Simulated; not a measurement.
TaSnO$_{3}$:
```
TaSnO3
1.0
    4.03960     0.00000     0.00000
    0.00000     4.03960     0.00000
    0.00000     0.00000     4.03960
Sn Ta O
1 1 3
Direct
  0.00000   0.00000   0.00000
  0.50000   0.50000   0.50000
  0.00000   0.50000   0.50000
  0.50000   0.00000   0.50000
  0.50000   0.50000   0.00000
```

Relaxed with r²SCAN. Special points in fractions of this cell's reciprocal vectors: Γ (0.000, 0.000, 0.000); X (0.000, 0.500, 0.000); M (0.500, 0.500, 0.000); R (0.500, 0.500, 0.500).

Question: List the band energies nearest the Fermi level at these points for DFT-r²SCAN with spin–orbit coupling with PAW potentials.

Answer: In eV from the Fermi level; about four levels below and three above (degenerate sets whole), none deeper than 8.9 eV; points with the same levels are listed once.

```csv
k,below,above
Γ,-0.81 -0.81 -0.81 -0.81 -0.39 -0.39,2.91 2.91 3.67 3.67 3.67 3.67
X,-0.82 -0.82 -0.60 -0.60,1.41 1.41 1.69 1.69
M,-4.41 -4.41 -4.13 -4.13,0.87 0.87 1.44 1.44
R,-4.12 -4.12 -4.12 -4.12,2.08 2.08 2.47 2.47 2.47 2.47
```

Space group Pm-3m (cubic perovskite). The workflow started from an entry of the Crystallography Open Database (COD). Whether it is the stable phase at ambient conditions was not checked. The cell was relaxed with r²SCAN under the symmetry of its start; whether a distortion lowers the energy is not shown. The run is not spin-polarised. With an odd number of electrons in the cell and no spin polarisation, the count alone makes it a metal.

Potentials: the later of the program's two PAW sets.
